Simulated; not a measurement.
Here is the system:

TiPbO₃:
Space group P4mm (No. 99); a = b = 3.859 Å, c = 4.270 Å, α = β = γ = 90.00°

```
atom  site  symmetry       x       y       z
----  ----  --------  ------  ------  ------
Ti      1b       4mm  0.5000  0.5000  0.5832
Pb      1a       4mm  0.0000  0.0000  0.1235
O       2c      2mm.  0.0000  0.5000  0.4940
O       1b       4mm  0.5000  0.5000  0.9956
```

This is the PBEsol-relaxed structure.

Problem. All from DFT-PBEsol with PAW potentials, unless another level is named. Predict the static dielectric constant ε0 (ions relaxed, cell fixed).

Solution. 80.3 (xx = yy), 22.3 (zz).

Problem. What about the Born charges (a third of the trace)?

Solution. Ti +5.67, Pb +3.61, O -3.24 to -2.80 e.

Problem. Give the electronic dielectric constant ε∞ (DFPT).

Solution. 7.16 (xx = yy), 6.61 (zz).

The PBEsol relaxation kept the symmetry of its start. No spin polarisation was allowed. Scalar-relativistic: spin–orbit coupling is off unless named, which matters more the heavier the elements.

Potentials: the earlier of the program's two PAW sets. The files were generated under PBE; for other functionals the program regenerates the frozen cores, and for LDA and PBEsol the local potential too.
